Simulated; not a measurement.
Input file for the program:

Input:
```yaml
crystal:
  lattice:
    - [-5.187754084, 5.187754084, 1.8556708598]
    - [5.187754084, -5.187754084, 1.8556708598]
    - [5.187754084, 5.187754084, -1.8556708598]
  atoms:
    - { symbol: Nb, position: [0.0, 0.0, 0.0] }
    - { symbol: Nb, position: [0.3819325989, 0.3132036942, 0.6951362931] }
    - { symbol: Nb, position: [0.6180674011, 0.6867963058, 0.3048637069] }
    - { symbol: Nb, position: [0.3132036942, 0.6180674011, 0.9312710953] }
    - { symbol: Nb, position: [0.6867963058, 0.3819325989, 0.0687289047] }
    - { symbol: Te, position: [0.2842613395, 0.0622277141, 0.3464890536] }
    - { symbol: Te, position: [0.7157386605, 0.9377722859, 0.6535109464] }
    - { symbol: Te, position: [0.0622277141, 0.7157386605, 0.7779663746] }
    - { symbol: Te, position: [0.9377722859, 0.2842613395, 0.2220336254] }
kpoints:
  mp_grid: { grid: [12, 12, 12] }
hamiltonian:
  xc: r2scan
  pseudopotentials: { kind: paw }
scf:
  occupations: { method: gaussian, width: 0.05 }
relax:
  f_tol: 0.01
  max_steps: 60
  cell: { stress_tol: 0.008 }
output: { eigenvalues: true }
```

Output (shortened):

```
basis.fft_grid_basis auto: the FFT boxes are laid along the combinations [[1, 1, 0], [0, 1, 0], [0, 0, 1]] of the cell's own vectors, 3.711, 7.568 and 7.568 Å …
Pseudopotential: Nb, paw, valence charge 13
Pseudopotential: Te, paw, valence charge 16
Functional definition: r2SCAN
Crystal: 9 atoms, lattice volume = 199.765 Å³
Basis set: ecut = 500 eV, 5055 PW (Γ), FFT grids on a1+a2, a2, a3, exchange–correlation on 120×240×240 points (64 copies of the dense FFT grid, shifted against one another)
Bands: 78, of which v1, the nominal top of the filled ones, is band 65 counted from 1 (64 counted from 0)
Symmetry: 8 space group operations
Space group: I4/m (ITA 87), of the structure as read, at distance tolerance 5.8e-5 Å
k-points: 242 of 1728
SCF 1 converged in 7 iterations: F = -50801.445221 eV  dr2 = 4.56e-8
relax step   1: F+E_penalty+E_count = -50801.44522120 eV  Δ(F+E_penalty+E_count) = +0.000e0 eV  max|allowed force component| = 1.356e-2 eV/Å  Δτ_max = 0.0000 Å  P = -0.023 GPa  Ω = 199.765 Å³  (7 SCF iters, dr2 threshold 1.00e-7 eV, accepted)
Crystal: 9 atoms, lattice volume = 200.154 Å³
SCF 2 converged in 8 iterations: F = -50801.444151 eV  dr2 = 7.05e-10
relax step   2: F+E_penalty+E_count = -50801.44415122 eV  Δ(F+E_penalty+E_count) = +1.070e-3 eV  max|allowed force component| = 3.846e-2 eV/Å  Δτ_max = 0.0147 Å  P = +0.119 GPa  Ω = 200.154 Å³  energy of the carried Pulay correction = -1.317e-4 eV  (8 SCF …
Crystal: 9 atoms, lattice volume = 199.839 Å³
SCF 3 converged in 11 iterations: F = -50801.445529 eV  dr2 = 2.16e-13
relax step   3: F+E_penalty+E_count = -50801.44552929 eV  Δ(F+E_penalty+E_count) = -3.081e-4 eV  max|allowed force component| = 5.379e-3 eV/Å  Δτ_max = 0.0053 Å  P = +0.052 GPa  Ω = 199.839 Å³  energy of the carried Pulay correction = -2.505e-5 eV  (11 SCF iters, accepted)
Crystal: 9 atoms, lattice volume = 199.995 Å³
SCF 4 converged in 6 iterations: F = -50801.445498 eV  dr2 = 1.54e-9
relax step   4: F+E_penalty+E_count = -50801.44549836 eV  Δ(F+E_penalty+E_count) = +3.092e-5 eV  max|allowed force component| = 7.403e-3 eV/Å  Δτ_max = 0.0009 Å  P = -0.019 GPa  Ω = 199.995 Å³  energy of the carried Pulay correction = -7.798e-5 eV  (6 SCF …
Crystal: 9 atoms, lattice volume = 199.972 Å³
SCF 5 converged in 6 iterations: F = -50801.445525 eV  dr2 = 3.84e-10
relax step   5: F+E_penalty+E_count = -50801.44552524 eV  Δ(F+E_penalty+E_count) = -2.688e-5 eV  max|allowed force component| = 2.438e-3 eV/Å  Δτ_max = 0.0009 Å  P = +0.001 GPa  Ω = 199.972 Å³  energy of the carried Pulay correction = -7.001e-5 eV  (6 SCF …
Crystal: 9 atoms, lattice volume = 199.972 Å³
SCF 6 converged in 5 iterations: F = -50801.445595 eV  dr2 = 9.36e-13
relax step   6: F+E_penalty+E_count = -50801.44559525 eV  Δ(F+E_penalty+E_count) = -7.000e-5 eV  max|allowed force component| = 2.440e-3 eV/Å  Δτ_max = 0.0000 Å  P = +0.001 GPa  Ω = 199.972 Å³  stress off target by 2.75e-3 GPa  SCF on the basis re-selected at …
SCF converged after 5 iterations
Stability not checked: this state was not tested for a lower state beside it, because too few of the mixer's solves of this state at the end of the SCF gave a …
Free energy (F): -50801.445595 eV
Harris-Foulkes:  -50801.445595 eV  (|F-HF|=7.28e-12)
Internal energy: -50801.439271 eV  (E = F + TS)
E sigma→0 (E₀):  -50801.442433 eV
Entropy (-TS):   -0.006325 eV (-0.703 meV/atom)
Fermi energy:    15.295785 eV
--- Per-component energies (eV) ---
  E_band       = -1368.230374
  E_kinetic    = 2694.076750
  E_local      = -8620.287229  (includes V_loc(G=0)·N_el)
  E_nonlocal   = -638.866823
  E_hartree    = 4420.195645
  E_xc         = -1310.842058
  E_vxc        = -1631.242068  (∫ρ·V_xc dr)
  E_paw        = -34201.834619  (= ΣΔE_a)
  E_vpaw       = -2113.017801  (= ΣTr[D̂ρ^β])
  E_aug_tail   = -0.000135  (compensation charges beyond the density's cutoff)
  E_vtau       = 100.715626  (kinetic-family band-sum trace: ∫τ·v_τ [+ j·A + Jᵃ·Aᵃ] dr)
  E_ewald      = -13144.058071
  E_core_change = 0.177268  (= ΣΔE_core)
  E_smearing   = -0.006325  (= −TS)
  E_closure    =  0.000000  (closes the sum)
  Σ components = -50801.445595   (vs F -50801.445595, Δ=0.00e0)
--- Forces (eV/Å), atoms counted from 1 ---
  atom   1  Nb     0.00000000     0.00000000     0.00000000
  atom   2  Nb     0.00244046    -0.00087634     0.00000000
  atom   3  Nb    -0.00244046     0.00087634     0.00000000
  atom   4  Nb     0.00087634     0.00244046     0.00000000
  atom   5  Nb    -0.00087634    -0.00244046     0.00000000
  atom   6  Te    -0.00021203     0.00104516     0.00000000
  atom   7  Te     0.00021203    -0.00104516     0.00000000
  atom   8  Te    -0.00104516    -0.00021203     0.00000000
  atom   9  Te     0.00104516     0.00021203     0.00000000
  max |Σ_I F_I| component: 2.17e-19 eV/Å
--- Stress (GPa, compression-positive) ---
        0.002749      -0.000001       0.000000
        0.000001       0.002749       0.000000
        0.000000       0.000000      -0.001571
  P = ⅓ Tr σ = 0.0013 GPa (0.013 kbar)
--- Band table (eV; the first three rows and the last of 242) ---
  k-point 0: bands = ["-41.9269", "-41.8879", "-41.8879", "-41.8815", "-41.5250", "-23.4354", "-23.4326", "-23.4326", "-23.4322", "-23.4317", "-23.4317", "-23.4316", "-23.4316", "-23.4302", "-23.4277", "-23.4277", "-23.4254", "-23.4167", "-23.4167", …
  k-point 1: bands = ["-41.9267", "-41.8886", "-41.8879", "-41.8810", "-41.5250", "-23.4353", "-23.4328", "-23.4328", "-23.4324", "-23.4316", "-23.4315", "-23.4314", "-23.4314", "-23.4302", "-23.4277", "-23.4277", "-23.4254", "-23.4170", "-23.4168", …
  k-point 2: bands = ["-41.9262", "-41.8903", "-41.8879", "-41.8800", "-41.5249", "-23.4353", "-23.4332", "-23.4331", "-23.4328", "-23.4316", "-23.4312", "-23.4312", "-23.4310", "-23.4302", "-23.4278", "-23.4276", "-23.4254", "-23.4175", "-23.4170", …
  k-point 241: bands = ["-41.9193", "-41.8957", "-41.8957", "-41.8740", "-41.5246", "-23.4350", "-23.4344", "-23.4344", "-23.4328", "-23.4328", "-23.4322", "-23.4310", "-23.4295", "-23.4285", "-23.4280", "-23.4280", "-23.4248", "-23.4214", "-23.4144", …
--- Relaxed structure (5 steps of the walk, 4 accepted, 1 SCFs on fresh bases) ---
  F+E_penalty+E_count = -50801.44559525 eV   max|allowed force component| = 2.440e-3 eV/Å   (the final SCF, on the basis selected at the relaxed cell)
  cell:  # Å, volume = 199.9716 Å³
    - [-5.185105032786048, 5.185105032786048, 1.8594872690624624]
    - [5.185105032786048, -5.185105032786048, 1.8594872690624624]
    - [5.185105032786048, 5.185105032786048, -1.8594872690624624]
  atoms:
    - { symbol: Nb, position: [0.0, 0.0, 0.0] }
    - { symbol: Nb, position: [0.3824975078929717, 0.313520319668306, 0.6960178275612778] }
    - { symbol: Nb, position: [0.6175024921070281, 0.6864796803316937, 0.303982172438722] }
    - { symbol: Nb, position: [0.313520319668306, 0.6175024921070282, 0.9310228117753343] }
    - { symbol: Nb, position: [0.6864796803316938, 0.38249750789297177, 0.06897718822466573] }
    - { symbol: Te, position: [0.2841798613909656, 0.06265212568740272, 0.34683198707836843] }
    - { symbol: Te, position: [0.7158201386090343, 0.9373478743125969, 0.6531680129216314] }
    - { symbol: Te, position: [0.06265212568740275, 0.7158201386090342, 0.7784722642964369] }
    - { symbol: Te, position: [0.9373478743125969, 0.2841798613909656, 0.22152773570356282] }
```

Cost: roughly 29 core-minutes on shared cores.

The workflow started from a Materials Project entry (that database holds measured and hypothetical structures alike); the Crystallography Open Database files this formula in space group No. 87, but the cells were not matched. Whether it is the stable phase at ambient conditions was not checked. Symmetry was held in the r²SCAN relaxation; its stability against distortions is not shown here. No spin polarisation was allowed. Scalar-relativistic: spin–orbit coupling is off unless named, which matters more the heavier the elements.

Potentials: the later of the program's two PAW sets.

The program is a plane-wave DFT code.
